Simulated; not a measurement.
Data:

MgCdS2:
```xyz
4
Lattice="4.0750 0.0000 0.0000 -2.0375 3.5291 0.0000 0.0000 0.0000 6.5732" Properties=species:S:1:pos:R:3 pbc="T T T"
Cd     0.0000     2.3527     0.0420
S      0.0000     2.3527     2.5656
Mg     2.0375     1.1764     3.2870
S      2.0375     1.1764     5.7400
```

This is the PBEsol-relaxed structure. x, y and z are the axes in which the lattice vectors are written.

**Question.** All from PBEsol (plane waves, PAW), unless another level is named. Estimate the piezoelectric stress constants (proper, relaxed ions, C/m²).

**Answer.** e15 = e24 = -0.18, e16 = e21 = -0.02, e22 = 0.02, e31 = e32 = -0.24, e33 = 0.51.

**Question.** And the Young's modulus?

**Answer.** 47.3 GPa.

Space group P3m1. The start of the workflow was typed in or built on a structure type; neither database checked (COD, Materials Project) lists it. Its standing as an ambient phase is unchecked. Symmetry was held in the PBEsol relaxation; whether a distortion lowers the energy is not shown. The volume moved by 22 % from the start of the relaxation. Signs of piezoelectric constants follow the polarity of the cell as given.

Potentials: the earlier of the program's two PAW sets. The files were generated under PBE; for other functionals the program regenerates the frozen cores, and for LDA and PBEsol the local potential too.
